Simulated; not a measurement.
PtW:
```yaml
crystal:
  lattice:
    - [2.71382, 0.00000, 0.00000]
    - [0.00000, 2.71382, 0.00000]
    - [0.00000, 0.00000, 4.09992]
  atoms:
    - { symbol: Pt, position: [0.00000, 0.00000, 0.00000] }
    - { symbol: W, position: [0.50000, 0.50000, 0.50000] }
```

Relaxed with PBEsol. Special points in fractions of this cell's reciprocal vectors: Γ (0.000, 0.000, 0.000); X (0.000, 0.500, 0.000); M (0.500, 0.500, 0.000); Z (0.000, 0.000, 0.500); R (0.000, 0.500, 0.500); A (0.500, 0.500, 0.500).

Q: List the band energies nearest the Fermi level at these points for PBEsol with spin–orbit coupling (plane waves, PAW).

A: In eV from the Fermi level; about four levels below and three above (degenerate sets whole), none deeper than 8.9 eV; points with the same levels are listed once.

| k | below | above |
|---|---|---|
| Γ | -1.50 -1.50 -0.98 -0.98 | 0.65 0.65 2.99 2.99 |
| X | -2.97 -2.97 -2.43 -2.43 | 0.32 0.32 1.65 1.65 |
| M | -6.87 -6.87 -0.14 -0.14 | 0.08 0.08 1.63 1.63 |
| Z | -1.64 -1.64 -1.37 -1.37 | 1.05 1.05 1.41 1.41 |
| R | -1.15 -1.15 -0.44 -0.44 | 0.32 0.32 1.81 1.81 |
| A | -3.14 -3.14 -0.03 -0.03 | 0.64 0.64 6.25 6.25 |

Space group P4/mmm (L1₀ or tetragonal B2). The start of the workflow was typed in or built on a structure type; neither database checked (COD, Materials Project) lists it. Whether it is the stable phase at ambient conditions was not checked. The cell was relaxed with PBEsol under the symmetry of its start; of distortions, only those at the zone centre were tested. The run is not spin-polarised.

Potentials: the earlier of the program's two PAW sets. The files were generated under PBE; for other functionals the program regenerates the frozen cores, and for LDA and PBEsol the local potential too.
